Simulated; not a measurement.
**Question.** Each is relaxed and computed with PBEsol (plane waves, PAW). Which is the only metal?
A) B4C, R-3m (B on 18h, B on 18h, C on 6c, C on 3b)
B) BiB, P-6m2 (B on 1a, Bi on 1f)
C) BAs, P6_222 (B on 3d, As on 3c)
D) FeBiO3, R3m (Fe on 3a, Bi on 3a, O on 9b)

**Answer.** B, BiB, P-6m2 (B on 1a, Bi on 1f). BiB: metal; BAs: gap 0.31 eV (indirect); B4C: gap 1.46 eV (indirect); FeBiO3: gap 0.55 eV (direct). Spin orders computed, not proven ground states: FeBiO3, R3m (Fe on 3a, Bi on 3a, O on 9b) antiferromagnetic. Constructed cells (a structure type filled with these elements, in neither database checked): BiB, P-6m2 (B on 1a, Bi on 1f). Typed or built starts, not in the databases checked: BAs, P6_222 (B on 3d, As on 3c). Not the usual ambient phase: BAs, P6_222 (B on 3d, As on 3c); FeBiO3, R3m (Fe on 3a, Bi on 3a, O on 9b). Standing as an ambient phase not checked: B4C, R-3m (B on 18h, B on 18h, C on 6c, C on 3b). All cells were relaxed under the symmetry of their starts (and spin orders); stability against distortions was not tested throughout. No Hubbard U is applied. Spin–orbit coupling is left out wherever it is not named.

Potentials: the later of the program's two PAW sets.
